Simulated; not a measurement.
Input:

Input:
```yaml
crystal:
  lattice:
    - [9.0325565685, 0.0, 0.0]
    - [-4.5162782842, 7.8224234494, 0.0]
    - [0.0, 0.0, 6.9378607065]
  atoms:
    - { symbol: La, position: [0.6666666667, 0.3333333333, 0.0] }
    - { symbol: La, position: [0.3333333333, 0.6666666667, 0.0] }
    - { symbol: La, position: [0.3333333333, 0.6666666667, 0.5] }
    - { symbol: La, position: [0.6666666667, 0.3333333333, 0.5] }
    - { symbol: La, position: [0.751532529, 0.751532529, 0.75] }
    - { symbol: La, position: [0.248467471, 0.248467471, 0.25] }
    - { symbol: La, position: [0.0, 0.751532529, 0.25] }
    - { symbol: La, position: [0.0, 0.248467471, 0.75] }
    - { symbol: La, position: [0.248467471, 0.0, 0.75] }
    - { symbol: La, position: [0.751532529, 0.0, 0.25] }
    - { symbol: Ge, position: [0.3921772958, 0.3921772958, 0.75] }
    - { symbol: Ge, position: [0.6078227042, 0.6078227042, 0.25] }
    - { symbol: Ge, position: [0.0, 0.3921772958, 0.25] }
    - { symbol: Ge, position: [0.0, 0.6078227042, 0.75] }
    - { symbol: Ge, position: [0.6078227042, 0.0, 0.75] }
    - { symbol: Ge, position: [0.3921772958, 0.0, 0.25] }
kpoints:
  mp_grid: { grid: [6, 6, 6] }
basis: { xc_grid: 2 }
hamiltonian:
  xc: pbe
  pseudopotentials: { paw: { folder: ./paw }, kind: paw }
scf:
  occupations: { method: gaussian, width: 0.05 }
relax:
  f_tol: 0.01
  max_steps: 60
  cell: { stress_tol: 0.008 }
output: { eigenvalues: true }
```

Output (shortened):

```
Pseudopotential: La, paw, valence charge 11
Pseudopotential: Ge, paw, valence charge 14
Functional definition: PBE
Crystal: 16 atoms, lattice volume = 490.205 Å³
Basis set: ecut = 420 eV, 9563 PW (Γ), exchange–correlation on 128×128×96 points (8 copies of the dense FFT grid, shifted against one another)
Bands: 117, of which v1, the nominal top of the filled ones, is band 97 counted from 1 (96 counted from 0)
Symmetry: 24 space group operations
Space group: P63/mcm (ITA 193), of the structure as read, at distance tolerance 7.9e-5 Å
k-points: 28 of 216
SCF 1 converged in 10 iterations: F = -88284.136943 eV  dr2 = 9.42e-9
relax step   1: F+E_penalty+E_count = -88284.13694296 eV  Δ(F+E_penalty+E_count) = +0.000e0 eV  max|allowed force component| = 1.849e-2 eV/Å  Δτ_max = 0.0000 Å  P = -0.024 GPa  Ω = 490.205 Å³  (10 SCF iters, dr2 threshold 1.00e-7 eV, accepted)
Crystal: 16 atoms, lattice volume = 489.445 Å³
Basis set: ecut = 420 eV, 9539 PW (Γ), exchange–correlation on 128×128×96 points (8 copies of the dense FFT grid, shifted against one another)
SCF 2 converged in 7 iterations: F = -88284.137280 eV  dr2 = 1.30e-8
relax step   2: F+E_penalty+E_count = -88284.13727999 eV  Δ(F+E_penalty+E_count) = -3.370e-4 eV  max|allowed force component| = 9.388e-3 eV/Å  Δτ_max = 0.0061 Å  P = +0.034 GPa  Ω = 489.445 Å³  energy of the carried Pulay correction = +4.332e-5 eV  (7 SCF …
Crystal: 16 atoms, lattice volume = 489.850 Å³
SCF 3 converged in 7 iterations: F = -88284.137390 eV  dr2 = 2.03e-9
relax step   3: F+E_penalty+E_count = -88284.13739028 eV  Δ(F+E_penalty+E_count) = -1.103e-4 eV  max|allowed force component| = 2.120e-3 eV/Å  Δτ_max = 0.0022 Å  P = -0.003 GPa  Ω = 489.850 Å³  energy of the carried Pulay correction = +2.024e-5 eV  (7 SCF …
Crystal: 16 atoms, lattice volume = 489.703 Å³
SCF 4 converged in 8 iterations: F = -88284.137421 eV  dr2 = 1.00e-10
relax step   4: F+E_penalty+E_count = -88284.13742052 eV  Δ(F+E_penalty+E_count) = -3.024e-5 eV  max|allowed force component| = 2.277e-3 eV/Å  Δτ_max = 0.0020 Å  P = +0.012 GPa  Ω = 489.703 Å³  energy of the carried Pulay correction = +2.863e-5 eV  (8 SCF …
Crystal: 16 atoms, lattice volume = 489.792 Å³
Basis set: ecut = 420 eV, 9575 PW (Γ), exchange–correlation on 128×128×96 points (8 copies of the dense FFT grid, shifted against one another)
SCF 5 converged in 6 iterations: F = -88284.137424 eV  dr2 = 4.60e-10
relax step   5: F+E_penalty+E_count = -88284.13742374 eV  Δ(F+E_penalty+E_count) = -3.222e-6 eV  max|allowed force component| = 1.523e-5 eV/Å  Δτ_max = 0.0004 Å  P =  0.000 GPa  Ω = 489.792 Å³  energy of the carried Pulay correction = +2.354e-5 eV  (6 SCF …
Crystal: 16 atoms, lattice volume = 489.792 Å³
SCF 6 converged in 7 iterations: F = -88284.137398 eV  dr2 = 1.09e-12
relax step   6: F+E_penalty+E_count = -88284.13739759 eV  Δ(F+E_penalty+E_count) = +2.615e-5 eV  max|allowed force component| = 1.519e-5 eV/Å  Δτ_max = 0.0000 Å  P =  0.000 GPa  Ω = 489.792 Å³  stress off target by 1.52e-4 GPa  SCF on the basis re-selected at …
SCF converged after 7 iterations
Free energy (F): -88284.137398 eV
Harris-Foulkes:  -88284.137398 eV  (|F-HF|=0.00e0)
Internal energy: -88284.111632 eV  (E = F + TS)
E sigma→0 (E₀):  -88284.124515 eV
Entropy (-TS):   -0.025765 eV (-1.610 meV/atom)
Fermi energy:    10.620885 eV
--- Per-component energies (eV) ---
  E_band       = -1140.247629
  E_kinetic    = 2407.029867
  E_local      = -17346.584856  (includes V_loc(G=0)·N_el)
  E_nonlocal   = 2173.851605
  E_hartree    = 7966.260351
  E_xc         = -1856.110517
  E_vxc        = -1837.337063  (∫ρ·V_xc dr)
  E_paw        = -66240.072036  (= ΣΔE_a)
  E_vpaw       = -2469.728001  (= ΣTr[D̂ρ^β])
  E_aug_tail   = 0.000091  (compensation charges beyond the density's cutoff)
  E_ewald      = -15388.486136
  E_smearing   = -0.025765  (= −TS)
  E_closure    =  0.000000  (closes the sum)
  Σ components = -88284.137398   (vs F -88284.137398, Δ=0.00e0)
--- Forces (eV/Å), atoms counted from 1 ---
  atom   1  La     0.00000000     0.00000000     0.00000000
  atom   2  La     0.00000000     0.00000000     0.00000000
  atom   3  La     0.00000000     0.00000000     0.00000000
  atom   4  La     0.00000000     0.00000000     0.00000000
  atom   5  La     0.00000530     0.00000917     0.00000000
  atom   6  La    -0.00000530    -0.00000917     0.00000000
  atom   7  La    -0.00000530     0.00000917     0.00000000
  atom   8  La     0.00000530    -0.00000917     0.00000000
  atom   9  La    -0.00001059     0.00000000     0.00000000
  atom  10  La     0.00001059     0.00000000     0.00000000
  atom  11  Ge    -0.00000759    -0.00001315     0.00000000
  atom  12  Ge     0.00000759     0.00001315     0.00000000
  atom  13  Ge     0.00000759    -0.00001315     0.00000000
  atom  14  Ge    -0.00000759     0.00001315     0.00000000
  atom  15  Ge     0.00001519     0.00000000     0.00000000
  atom  16  Ge    -0.00001519     0.00000000     0.00000000
  max |Σ_I F_I| component: 1.09e-17 eV/Å
--- Stress (GPa, compression-positive) ---
       -0.000152       0.000000       0.000000
        0.000000      -0.000152       0.000000
        0.000000       0.000000       0.000139
  P = ⅓ Tr σ = -0.0001 GPa (-0.001 kbar)
--- Band table (eV; the first three rows and the last of 28) ---
  k-point 0: bands = ["-22.2512", "-22.1840", "-22.1820", "-22.1820", "-22.1620", "-22.1620", "-22.1321", "-22.1074", "-21.9774", "-21.9762", "-12.8943", "-12.8943", "-12.8940", "-12.8940", "-12.8931", "-12.8919", "-12.8840", "-12.8840", "-12.8838", …
  k-point 1: bands = ["-22.2458", "-22.1878", "-22.1807", "-22.1807", "-22.1633", "-22.1633", "-22.1219", "-22.0999", "-21.9871", "-21.9869", "-12.8943", "-12.8943", "-12.8941", "-12.8941", "-12.8931", "-12.8921", "-12.8838", "-12.8838", "-12.8836", …
  k-point 2: bands = ["-22.2319", "-22.1987", "-22.1770", "-22.1770", "-22.1670", "-22.1670", "-22.0940", "-22.0783", "-22.0160", "-22.0129", "-12.8944", "-12.8944", "-12.8943", "-12.8943", "-12.8931", "-12.8925", "-12.8831", "-12.8831", "-12.8829", …
  k-point 27: bands = ["-22.2042", "-22.2042", "-22.1785", "-22.1785", "-22.1785", "-22.1785", "-22.0496", "-22.0496", "-22.0496", "-22.0496", "-12.8941", "-12.8941", "-12.8941", "-12.8941", "-12.8935", "-12.8935", "-12.8823", "-12.8823", "-12.8822", …
--- Relaxed structure (5 steps of the walk, 5 accepted, 1 SCFs on fresh bases) ---
  F+E_penalty+E_count = -88284.13739759 eV   max|allowed force component| = 1.519e-5 eV/Å   (the final SCF, on the basis selected at the relaxed cell)
  cell:  # Å, volume = 489.7919 Å³
    - [9.0362544583413, -2.8879347484476243e-11, -2.0902819542505452e-19]
    - [-4.51812722914564, 7.8256259159983985, 1.0451409771194876e-19]
    - [-1.6055349253513946e-19, 0.0, 6.926343552334509]
  atoms:
    - { symbol: La, position: [0.6666666666666667, 0.3333333333333333, 0.0] }
    - { symbol: La, position: [0.33333333333333326, 0.6666666666666669, 0.0] }
    - { symbol: La, position: [0.33333333333333326, 0.6666666666666669, 0.49999999999999994] }
    - { symbol: La, position: [0.6666666666666667, 0.3333333333333333, 0.49999999999999994] }
    - { symbol: La, position: [0.7518242092090927, 0.7518242092090928, 0.75] }
    - { symbol: La, position: [0.2481757907909073, 0.24817579079090735, 0.24999999999999997] }
    - { symbol: La, position: [0.0, 0.7518242092090928, 0.24999999999999997] }
    - { symbol: La, position: [0.0, 0.2481757907909073, 0.75] }
    - { symbol: La, position: [0.2481757907909073, 0.0, 0.75] }
    - { symbol: La, position: [0.7518242092090928, 0.0, 0.24999999999999997] }
    - { symbol: Ge, position: [0.3917981416925298, 0.3917981416925299, 0.75] }
    - { symbol: Ge, position: [0.60820185830747, 0.60820185830747, 0.24999999999999997] }
    - { symbol: Ge, position: [0.0, 0.39179814169252997, 0.24999999999999997] }
    - { symbol: Ge, position: [-5.5497825453419597e-17, 0.60820185830747, 0.75] }
    - { symbol: Ge, position: [0.6082018583074701, 0.0, 0.75] }
    - { symbol: Ge, position: [0.3917981416925299, 0.0, 0.24999999999999997] }
```

Cost: roughly 19 core-minutes on shared cores.

Space group P6_3/mcm. The first step of the workflow began from a Materials Project structure, measured or hypothetical; the Crystallography Open Database copy checked does not list it. Whether it is the stable phase at ambient conditions was not checked. Symmetry was held in the PBE relaxation; its stability against distortions is not shown here. Spin–orbit coupling is left out wherever it is not named.

Potentials: the earlier of the program's two PAW sets.

The program is a plane-wave DFT code.
